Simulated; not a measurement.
According to PBEsol (plane waves, PAW), BAs in the hexagonal phase (P6_422; B on 3c, As on 3d) relaxes to a = 3.429 Å, c = 7.403 Å. Against the elements it lies at 0.38 eV/atom, with no fitted shifts.

The Kohn–Sham gap is 0.31 eV (indirect). The valence maximum lies at Γ and the conduction minimum at M (3 equivalent valleys). HSE06 on the same cell gives 0.90 eV. Gap from PBEsol with spin–orbit coupling: 0.30 eV. Electrons at the band edge weigh 0.19, 0.32, 0.32 mₑ (principal values). The hole mass is 0.20, 0.41, 0.41 mₑ (principal values).

The bulk modulus is 147 GPa. The relaxed-ion elastic constants in GPa are C11 = 335, C12 = 39.8, C13 = 65.6, C33 = 313, C44 = 169. The elastic constants imply a Debye temperature near 722 K. Perturbation theory gives ε∞ = 15.1 (xx = yy), 17.3 (zz). Letting the ions move raises it to ε0 = 15.4 (xx = yy), 17.3 (zz). Born charges are B -0.25, As +0.25 e. Without the LO–TO term the highest mode at Γ lies at 664 cm⁻¹.

The start of the workflow was typed in or built on a structure type; neither database checked (COD, Materials Project) lists it. It is not the phase usual at ambient conditions (space group No. 216). The cell was relaxed with PBEsol under the symmetry of its start; of distortions, only those at the zone centre were tested. Its formation energy is positive at this level, so the cell may be metastable or incomplete. The references are the lowest solids computed at this level, not always the standard phases. Spin–orbit coupling is left out wherever it is not named.

Potentials: the earlier of the program's two PAW sets. The files were generated under PBE; for other functionals the program regenerates the frozen cores, and for LDA and PBEsol the local potential too.
